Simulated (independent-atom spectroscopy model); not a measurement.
Monte Carlo simulation with 6000 electron tracks, free-atom Dirac elastic cross sections and the Joy-Luo stopping power; no straggling, secondaries or channelling. Densities come from database cells, mostly DFT-relaxed, and some compounds are hypothetical. Beam energy 20 keV, normal incidence.

Question: Which material comes closest to a target of 0.39 for backscatter coefficient?
A. PrCu₂ (7.654 g/cm³)
B. InAu₃ (16.312 g/cm³)
C. LaCo₉Si₄ (7.503 g/cm³)
D. Cu₂H₃ClO₃ (3.45 g/cm³)

Answer: A. The values are Cu₂H₃ClO₃ 0.22; LaCo₉Si₄ 0.30; PrCu₂ 0.38; InAu₃ 0.47.

Timing: 4 timed runs behind this (inputs of 6 to 28 atoms) needed 0.66 to 2.6 s of wall time each, on one thread of Intel Xeon at 2.6 GHz (Ice Lake). The hosts were shared with other jobs, which can slow a run.
